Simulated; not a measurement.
**NbAlF6: relaxation**

Run with:

```bash
dft run input.yaml --threads 2 --pin off --max-ram 3584MiB --backend cpu --events-out ev --progress --plain --runs-dir out
```

Input:

```yaml
crystal:
  lattice:
    - [0.0, 5.603133, 0.0]
    - [5.603133, 0.0, 0.0]
    - [2.801566, 2.801566, -4.27451]
  atoms:
    - { symbol: Nb, position: [0.0, 0.0, 0.0] }
    - { symbol: Al, position: [0.5, 0.5, 0.0] }
    - { symbol: F, position: [0.244, 0.244, 0.0] }
    - { symbol: F, position: [0.244, 0.756, 0.0] }
    - { symbol: F, position: [0.756, 0.756, 0.0] }
    - { symbol: F, position: [0.756, 0.244, 0.0] }
    - { symbol: F, position: [0.216, 0.216, 0.568] }
    - { symbol: F, position: [0.784, 0.784, 0.432] }
  symmetry: { tolerance: 0.0003 }
kpoints:
  mp_grid: { grid: [6, 6, 6], shift: [0, 0, 0] }
magnetization:
  spin_polarized: false
scf:
  occupations: { method: methfessel_paxton, width: 0.0619 }
  lower_state_search: "off"
hamiltonian:
  pseudopotentials: { kind: paw }
  xc: pbe
basis:
  ecutwfc: 420
  fft_grid_basis: typed
relax:
  max_steps: 60
  cell: { p_target: 20.0 }
output:
  forces: true
  stress: true
  eigenvalues: true
  bader: true
  populations: true
  elf: true
  write_potential: true
  volumetric_format: npy
  dos:
    e_range: [-12, 8]
    de: 0.05
    projected: { site_lists: { Al: [Al], F: [F], Nb: [Nb] } }
checkpoint:
  read: saved_state
```

Origin of the cell: a known structure type with other elements, at an estimated volume, so it need not be a known compound.

The saved state is a converged single point of the same cell.

Steps («new basis» is an SCF on plane waves selected anew at the same cell):

```csv
step,ΔH (meV/atom),max force component (eV/Å),P (GPa),volume (Å³),SCF iterations,step was
1,0.0,2.414,11.18,134.20,9,accepted
2,-220.4,3.948,11.84,123.11,13,accepted
3,-576.1,4.405,11.54,112.97,10,accepted
4,-738.2,1.551,22.82,102.80,10,accepted
5,-649.5,1.257,35.71,97.93,10,rejected
6,-741.7,1.935,16.48,106.69,13,accepted
7,-767.9,0.080,20.01,104.04,10,accepted
8,-768.2,0.027,20.40,103.83,7,accepted
9,-768.1,0.004,20.02,104.04,7,accepted
10,-764.9,0.002,19.35,104.04,10,new basis
11,-765.2,0.001,20.02,103.68,7,accepted
12,-765.0,0.002,19.99,103.68,8,new basis
```

Step 1, with forces in eV/Å:

```xyz
8
Lattice="0.000 5.603 0.000 5.603 0.000 0.000 2.802 2.802 -4.275" Properties=species:S:1:pos:R:3:forces:R:3 pbc="T T T" step=1
Nb    0.000    0.000    0.000    0.000    0.000    0.000
Al    2.802    2.802    0.000    0.000    0.000    0.000
F     1.367    1.367    0.000    1.338    1.338    0.000
F     4.236    1.367    0.000   -1.338    1.338    0.000
F     4.236    4.236    0.000   -1.338   -1.338    0.000
F     1.367    4.236    0.000    1.338   -1.338    0.000
F     2.802    2.802   -2.428    0.000    0.000    2.414
F     5.603    5.603   -1.847    0.000    0.000   -2.414
```

Step 2, with forces in eV/Å:

```xyz
8
Lattice="0.000 5.502 0.000 5.502 0.000 0.000 2.751 2.751 -4.066" Properties=species:S:1:pos:R:3:forces:R:3 pbc="T T T" step=2
Nb    0.000    0.000    0.000    0.000    0.000    0.000
Al    2.751    2.751    0.000    0.000    0.000    0.000
F     1.372    1.372    0.000    2.404    2.404    0.000
F     4.130    1.372    0.000   -2.404    2.404    0.000
F     4.130    4.130    0.000   -2.404   -2.404    0.000
F     1.372    4.130    0.000    2.404   -2.404    0.000
F     2.751    2.751   -2.196    0.000    0.000    3.948
F     5.502    5.502   -1.870    0.000    0.000   -3.948
```

Step 3, with forces in eV/Å:

```xyz
8
Lattice="0.000 5.411 0.000 5.411 0.000 0.000 2.705 2.705 -3.859" Properties=species:S:1:pos:R:3:forces:R:3 pbc="T T T" step=3
Nb    0.000    0.000    0.000    0.000    0.000    0.000
Al    2.705    2.705    0.000    0.000    0.000    0.000
F     1.395    1.395    0.000    2.303    2.303    0.000
F     4.016    1.395    0.000   -2.303    2.303    0.000
F     4.016    4.016    0.000   -2.303   -2.303    0.000
F     1.395    4.016    0.000    2.303   -2.303    0.000
F     2.705    2.705   -1.950    0.000    0.000    4.405
F     5.411    5.411   -1.909    0.000    0.000   -4.405
```

Step 4, with forces in eV/Å:

```xyz
8
Lattice="0.000 5.277 0.000 5.277 0.000 0.000 2.639 2.639 -3.691" Properties=species:S:1:pos:R:3:forces:R:3 pbc="T T T" step=4
Nb    0.000    0.000    0.000    0.000    0.000    0.000
Al    2.639    2.639    0.000    0.000    0.000    0.000
F     1.443    1.443    0.000   -1.468   -1.468    0.000
F     3.835    1.443    0.000    1.468   -1.468    0.000
F     3.835    3.835    0.000    1.468    1.468    0.000
F     1.443    3.835    0.000   -1.468    1.468    0.000
F     2.639    2.639   -1.695    0.000    0.000   -1.551
F     5.277    5.277   -1.996    0.000    0.000    1.551
```

Step 6, with forces in eV/Å:

```xyz
8
Lattice="0.000 5.308 0.000 5.308 0.000 0.000 2.654 2.654 -3.786" Properties=species:S:1:pos:R:3:forces:R:3 pbc="T T T" step=6
Nb    0.000    0.000    0.000    0.000    0.000    0.000
Al    2.654    2.654    0.000    0.000    0.000    0.000
F     1.405    1.405    0.000    0.798    0.798    0.000
F     3.903    1.405    0.000   -0.798    0.798    0.000
F     3.903    3.903    0.000   -0.798   -0.798    0.000
F     1.405    3.903    0.000    0.798   -0.798    0.000
F     2.654    2.654   -1.824    0.000    0.000    1.935
F     5.308    5.308   -1.962    0.000    0.000   -1.935
```

Step 7, with forces in eV/Å:

```xyz
8
Lattice="0.000 5.273 0.000 5.273 0.000 0.000 2.637 2.637 -3.741" Properties=species:S:1:pos:R:3:forces:R:3 pbc="T T T" step=7
Nb    0.000    0.000    0.000    0.000    0.000    0.000
Al    2.637    2.637    0.000    0.000    0.000    0.000
F     1.411    1.411    0.000   -0.080   -0.080    0.000
F     3.862    1.411    0.000    0.080   -0.080    0.000
F     3.862    3.862    0.000    0.080    0.080    0.000
F     1.411    3.862    0.000   -0.080    0.080    0.000
F     2.637    2.637   -1.741    0.000    0.000   -0.064
F     5.273    5.273   -2.000    0.000    0.000    0.064
```

Step 8, with forces in eV/Å:

```xyz
8
Lattice="0.000 5.277 0.000 5.277 0.000 0.000 2.639 2.639 -3.729" Properties=species:S:1:pos:R:3:forces:R:3 pbc="T T T" step=8
Nb    0.000    0.000    0.000    0.000    0.000    0.000
Al    2.639    2.639    0.000    0.000    0.000    0.000
F     1.410    1.410    0.000    0.017    0.017    0.000
F     3.867    1.410    0.000   -0.017    0.017    0.000
F     3.867    3.867    0.000   -0.017   -0.017    0.000
F     1.410    3.867    0.000    0.017   -0.017    0.000
F     2.639    2.639   -1.737    0.000    0.000    0.027
F     5.277    5.277   -1.992    0.000    0.000   -0.027
```

Step 10, with forces in eV/Å:

```xyz
8
Lattice="0.000 5.279 0.000 5.279 0.000 0.000 2.640 2.640 -3.733" Properties=species:S:1:pos:R:3:forces:R:3 pbc="T T T" step=10
Nb    0.000    0.000    0.000    0.000    0.000    0.000
Al    2.640    2.640    0.000    0.000    0.000    0.000
F     1.411    1.411    0.000   -0.002   -0.002    0.000
F     3.869    1.411    0.000    0.002   -0.002    0.000
F     3.869    3.869    0.000    0.002    0.002    0.000
F     1.411    3.869    0.000   -0.002    0.002    0.000
F     2.640    2.640   -1.738    0.000    0.000   -0.002
F     5.279    5.279   -1.995    0.000    0.000    0.002
```

Step 12, with forces in eV/Å:

```xyz
8
Lattice="0.000 5.273 0.000 5.273 0.000 0.000 2.637 2.637 -3.729" Properties=species:S:1:pos:R:3:forces:R:3 pbc="T T T" step=12
Nb    0.000    0.000    0.000    0.000    0.000    0.000
Al    2.637    2.637    0.000    0.000    0.000    0.000
F     1.409    1.409    0.000    0.001    0.001    0.000
F     3.864    1.409    0.000   -0.001    0.001    0.000
F     3.864    3.864    0.000   -0.001   -0.001    0.000
F     1.409    3.864    0.000    0.001   -0.001    0.000
F     2.637    2.637   -1.736    0.000    0.000    0.002
F     5.273    5.273   -1.993    0.000    0.000   -0.002
```

```yaml
Enthalpy_lowered_by: 765.0 meV/atom
Volume_change: -22.74 %
Final_pressure: 19.99 GPa
Relaxation_steps_listed: 12
```

Caveats: no moments, though an odd count or open d shells may carry them; the relaxation held the start's symmetry, so the end may be a saddle point.

It ran for 50 s on 2 threads of Intel(R) Xeon(R) 6975P-C (Granite Rapids), on a shared host, peak memory 0.51 GiB, from a saved density.
